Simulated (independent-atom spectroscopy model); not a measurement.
Simulated: specular X-ray reflectivity by Parratt recursion with Névot-Croce roughness and Henke factors; no beam divergence or background; θ is the grazing angle of incidence, not 2θ. Photon energy 8047.8 eV (λ = 1.5406 Å).

Q: A film of B₄C lies on SiC (density 3.21 g/cm³, roughness 0.9 nm). What thickness, density and surface roughness give this curve?

(θ (°), log₁₀ R): (0.100, 0.00), (0.150, 0.00), (0.200, 0.00), (0.250, -0.04), (0.300, -2.73), (0.350, -1.84), (0.400, -1.84), (0.450, -2.04), (0.500, -2.37), (0.550, -2.83), (0.600, -3.32), (0.650, -3.42), (0.700, -3.29), (0.750, -3.25), (0.800, -3.33), (0.850, -3.52), (0.900, -3.81), (0.950, -4.14), (1.000, -4.31), (1.050, -4.27), (1.100, -4.22), (1.150, -4.25), (1.200, -4.36), (1.250, -4.55), (1.300, -4.79), (1.350, -4.98), (1.400, -5.04), (1.450, -5.04), (1.500, -5.06), (1.550, -5.13), (1.600, -5.26), (1.650, -5.42), (1.700, -5.59), (1.750, -5.70), (1.800, -5.76), (1.850, -5.81), (1.900, -5.87), (1.950, -5.97), (2.000, -6.09), (2.050, -6.23), (2.100, -6.35), (2.150, -6.45), (2.200, -6.52), (2.250, -6.60), (2.300, -6.69), (2.350, -6.80), (2.400, -6.91), (2.450, -7.03), (2.500, -7.14), (2.550, -7.24), (2.600, -7.33), (2.650, -7.43), (2.700, -7.54), (2.750, -7.65), (2.800, -7.76), (2.850, -7.87), (2.900, -7.98), (2.950, -8.09), (3.000, -8.20), (3.050, -8.31)

A: The curve was made with thickness 11.5 nm, density 2.48 g/cm³ and roughness 0.56 nm. In a fit the fringe spacing fixes the thickness, the fringe contrast the density (the film is lighter than the substrate, whose critical angle can dominate), and the decay at high angle the roughness. Three successive clear minima on this grid, from 0.3° to 1°, give λ/(2Δsin θ) ≈ 13 nm without a refraction correction.
